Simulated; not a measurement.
Computed properties of NiN$_{2}$

NiN2:
Space group P4/mbm (No. 127); a = b = 4.424 Å, c = 2.532 Å, α = β = γ = 90.00°

```tsv
atom	site	symmetry	x	y	z
Ni	2a	4/m..	0.0000	0.0000	0.0000
N	4h	m.2m	0.4046	0.0954	0.5000
```

Space group P4/mbm (No. 127); conventional cell a = b = 4.424 Å, c = 2.532 Å, α = β = γ = 90.00°.

Method: PBEsol (plane waves, PAW). Structure relaxed to zero pressure with the same functional. Other levels are named where they apply.

**Cell and energy**

* **Volume per atom**: 8.26 Å³
* **Density**: 5.81 g/cm³
* **Formation energy from the elements (no fitted shifts)**: 0.58 eV/atom

**Electronic structure**

* **Electronic character**: metallic (no gap)
* **Density of states at the Fermi level**: 0.55 states/eV per atom (mean over ±0.08 eV)

**Magnetism**

- Magnetic order = non-magnetic (starting moments vanished)

**Mechanics**

- Bulk modulus (Birch–Murnaghan fit): 153 GPa
- Pressure derivative B′: 5.6

**Phonons**

- Highest zone-centre frequency: 1648 cm^-1
- Zone-centre stability: unstable, softest mode 240i cm⁻¹

The start of the workflow was typed in or built on a structure type; neither database checked (COD, Materials Project) lists it. Its standing as an ambient phase is unchecked. The PBEsol relaxation kept the symmetry of its start. The workflow began spin-polarised and lost its moments. The volume moved by 24 % from the start of the relaxation. Its formation energy is positive at this level, so the cell may be metastable or incomplete. As this level gives no gap, phonon frequencies hold no LO–TO term and depend on the k-mesh and smearing (Fermi–Dirac, 0.1 eV here). The references are the lowest solids computed at this level, not always the standard phases (solids in place of the gases).

Potentials: the earlier of the program's two PAW sets. The files were generated under PBE; for other functionals the program regenerates the frozen cores, and for LDA and PBEsol the local potential too.
